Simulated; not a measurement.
LaAs (rock salt), relaxed with PBEsol (plane waves, PAW): a = b = c = 6.1102 Å, α = β = γ = 90.00°.

```
Property                              Result
------------------------------------  ------
ΔH_f (eV/atom)                         -1.54
B₀ by P(V) fit (GPa)                    70.9
K_Hill (GPa)                            70.9
G_Hill (GPa)                            41.7
highest Γ mode, no LO–TO term (cm⁻¹)     131
Θ_D (K)                                  280
```

The same phase is relaxed and computed with LDA in the same code. What are the cell and these values now?

a = b = c = 6.064 Å, α = β = γ = 90.00°.

- ΔH_f (eV/atom) = -1.54
- B₀ by P(V) fit (GPa) = 75.1
- K_Hill (GPa) = 75.2
- G_Hill (GPa) = 43.4
- highest Γ mode, no LO–TO term (cm⁻¹) = 134
- Θ_D (K) = 285

Standing as an ambient phase not checked: LaAs, rock salt. All cells were relaxed under the symmetry of their starts (and spin orders); stability against distortions was not tested throughout. Scalar-relativistic: spin–orbit coupling is off unless named, which matters more the heavier the elements.

Potentials: the later of the program's two PAW sets.

The program is a plane-wave DFT code.

Formation energies count from the lowest solids of the elements computed at the same level, not from gases.
